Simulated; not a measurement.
As (A7 type, space group R-3m)

```
CELL_PARAMETERS angstrom
      1.87288     1.08131     3.25124
     -1.87288     1.08131     3.25124
      0.00000    -2.16262     3.25124
ATOMIC_POSITIONS crystal
  As 0.23276 0.23276 0.23276
  As 0.76724 0.76724 0.76724
```

Two-dimensional scan of atom 2 (As, nearest neighbour As at 2.518 Å; its periodic images, 3.7 Å or more away, move with it): u runs along (0.707, 0.707, 0.000), v along (0.000, 0.000, 1.000) (Cartesian). Cell and other atoms are fixed.

These are PBEsol-D3(BJ) (plane waves to 420 eV, PAW, scalar-relativistic) values and carry that method's errors. k mesh 12×12×12 (Γ-centred), Fermi-Dirac smearing 0.05 eV. Points where atoms come too close for the PAW data are left out (x in tables, blank in figures). With partly filled bands, energies and forces of such displacements shift with the k mesh and the smearing. Fu and Fv are the components of the force on the atom. As was relaxed with its symmetry unable to fall. The PAW data are the program's earlier set.

```csv
Fu (eV/Å),u = -0.630,u = -0.420,u = -0.210,u = 0.000,u = 0.210,u = 0.420,u = 0.630
v = -0.630,2.76,1.48,…,0.00,-0.70,-2.37,-5.15
v = -0.420,2.64,0.99,-0.25,0.00,…,-1.20,-3.28
v = -0.210,3.56,1.36,-0.02,0.00,…,-1.04,-2.60
v = 0.000,5.69,…,0.89,0.00,-0.61,-1.65,-2.87
v = 0.210,…,4.76,1.83,0.00,-1.38,-2.66,-3.60
v = 0.420,15.36,7.31,2.81,0.00,-2.11,-3.79,-4.71
v = 0.630,x,10.50,3.77,0.00,-2.77,-4.91,-6.18
```

Problem. Some entries are withheld; supply them.

Solution. 
- v = -0.630, u = -0.210: 0.45
- v = -0.420, u = 0.210: 0.16
- v = -0.210, u = 0.210: 0.16
- v = 0.000, u = -0.420: 2.71
- v = 0.210, u = -0.630: 9.45

(For displaced atoms, the force is minus the slope of the energy, and its curvature is a force constant, which sets phonon frequencies.)
